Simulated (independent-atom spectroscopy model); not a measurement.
**Zr₅ZnSn₃: ion backscattering**

Material: Zr₅ZnSn₃, density 7.593 g/cm³ (from a DFT-relaxed cell). Simulated ion backscattering from a thin film (Rutherford cross sections with L'Ecuyer screening, mean atomic weights, no energy loss or resonances); ideal resolution, and atoms about as light as the ion give no peak.

Conditions: 2 MeV ⁴He ions, scattering angle 120°.

```csv
energy (keV),assignment,relative intensity,kinematic factor,cross section (b/sr)
1664,Zn,11.3,0.8320,2.05
1753,Zr,100.0,0.8766,3.65
1808,Sn,93.6,0.9038,5.70
```
